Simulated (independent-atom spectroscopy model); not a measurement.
Model calculation of the angle-resolved photoelectron peak ratio of a uniform film on a substrate, with effective attenuation lengths from TPP-2M inelastic mean free paths (nominal band gaps) corrected for elastic scattering by the single-scattering albedo, Dirac-Hartree-Slater cross sections, magic-angle geometry in the dipole approximation. Angles are from the surface normal. Film TiN (4.79 g/cm³) on SrTiO₃ (5.12 g/cm³), photon energy 9251.7 eV, peaks N 1s (film) and Sr 2s (substrate).

Attenuation lengths: 11.1 nm for the film peak in the film, 9.10 nm for the substrate peak in the film and 9.01 nm in the substrate.

Question: The model is R = R∞·[1 − exp(−d/(L_f cos θ))]/exp(−d/(L_s cos θ)), with L_f and L_s the lengths of the film and substrate peaks in the film, and R∞ = 0.08716 the ratio of the two bulk signals. How thick is the film?

```
emission angle (°)  film/substrate ratio
                 0                0.0686
                10                0.0701
                20                0.0749
                30                0.0843
                40                 0.101
                45                 0.115
                50                 0.134
                55                 0.163
```

Answer: d = 5.9 nm. At normal emission 1 − exp(−d/L_f) = 0.411 and exp(−d/L_s) = 0.523, which gives R ≈ 0.0686.
